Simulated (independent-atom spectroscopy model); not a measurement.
Simulated ion backscattering from a thin film (Rutherford cross sections with L'Ecuyer screening, mean atomic weights, no energy loss or resonances); ideal resolution, and atoms about as light as the ion give no peak. Conditions: 2.3 MeV ⁴He ions, scattering angle 170°.

Task: Which composition gives this spectrum?

| energy (keV) | relative intensity |
| --- | --- |
| 834 | 2.5 |
| 1918 | 10.6 |
| 2132 | 100.0 |

In this model the signal per atom, relative to the largest, is 0.00831 for the peak at 834, 0.211 for the peak at 1918, 1.00 for the peak at 2132.

A. SrBiO₃
B. Sr₄BiO₇
C. SrBi₂O₆
D. SrBi₂O₄

Result: C. Assignments: 834 O, 1918 Sr, 2132 Bi. Intensity over signal per atom gives O 2.5/0.00831 ≈ 300, Sr 10.6/0.211 ≈ 50, Bi 100.0/1.00 ≈ 100, in the ratio 6 : 1 : 2.
